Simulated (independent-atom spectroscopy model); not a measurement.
## Ga₂CoS₄: electron backscattering and penetration

Material: Ga₂CoS₄, density 3.684 g/cm³ (from a DFT-relaxed cell). Simulated by single-scattering Monte Carlo in a thick homogeneous target (6000 tracks per energy, so values carry statistical noise): Dirac partial-wave elastic cross sections of free atoms and continuous slowing down by the Joy-Luo formula, without straggling or secondary electrons. Tracks are followed down to 3 % of the beam energy or 100 eV, whichever is larger.

Beam tilt 0° from the normal.

| beam (keV) | backscatter coefficient | mean exit energy / beam energy | depth holding 99 % of tracks (nm) | median deposition depth (nm) | radius holding 90 % of exits (nm) |
| --- | --- | --- | --- | --- | --- |
| 15 | 0.25 | 0.67 | 1500 | 490 | 850 |
| 20 | 0.26 | 0.66 | 2400 | 810 | 1400 |
| 30 | 0.25 | 0.67 | 4900 | 1600 | 2900 |

Run: 2.3 s of CPU time on 1 thread of Intel(R) Xeon(R) Processor @ 2.60GHz (shared host), peak memory 0.87 GiB.
